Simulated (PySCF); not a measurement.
A molecule has these computed properties:

dipole moment (ωB97X/def2-TZVPD, PySCF; gas phase, geometry ωB97X-D3(BJ)/def2-TZVP): 0.68 D
dipole moment (r2SCAN/def2-TZVPD, PySCF; gas phase, geometry ωB97X-D3(BJ)/def2-TZVP): 0.70 D
mean static polarisability (ωB97X/def2-TZVPD, PySCF; gas phase, geometry ωB97X-D3(BJ)/def2-TZVP): 54.8 bohr³
mean static polarisability (r2SCAN/def2-TZVPD, PySCF; gas phase, geometry ωB97X-D3(BJ)/def2-TZVP): 56.1 bohr³
mean static polarisability (PBE/def2-TZVPD, PySCF; gas phase, geometry ωB97X-D3(BJ)/def2-TZVP): 58.0 bohr³
dipole moment (PBE/def2-TZVPD, PySCF; gas phase, geometry ωB97X-D3(BJ)/def2-TZVP): 0.70 D

Task: To which candidate do these values belong?
A. CH4Al (SMILES [CH3][AlH], multiplicity 2)
B. C2H6Al (SMILES [CH3][Al][CH3], multiplicity 2)
C. H3Al (SMILES [AlH3])
D. AlO (SMILES [O]=[Al], multiplicity 2)

Result: A, CH4Al (SMILES [CH3][AlH], multiplicity 2). The others differ: H3Al (SMILES [AlH3]) has dipole moment 0.00 D (r2SCAN/def2-TZVPD, PySCF; gas phase, geometry B3LYP-D3(BJ)/def2-TZVPD) and mean static polarisability 32.6 bohr³ (r2SCAN/def2-TZVPD, PySCF; gas phase, geometry B3LYP-D3(BJ)/def2-TZVPD); AlO (SMILES [O]=[Al], multiplicity 2) has dipole moment 4.35 D (r2SCAN/def2-TZVPD, PySCF; gas phase, geometry B3LYP-D3(BJ)/def2-TZVPD) and dipole moment 4.15 D (PBE/def2-TZVPD, PySCF; gas phase, geometry PBE0-D3(BJ)/def2-TZVPD); C2H6Al (SMILES [CH3][Al][CH3], multiplicity 2) has dipole moment 0.39 D (r2SCAN/def2-TZVPD, PySCF; gas phase, geometry B3LYP-D3(BJ)/def2-TZVP) and dipole moment 0.41 D (ωB97X/def2-TZVPD, PySCF; gas phase, geometry B3LYP-D3(BJ)/def2-TZVP).
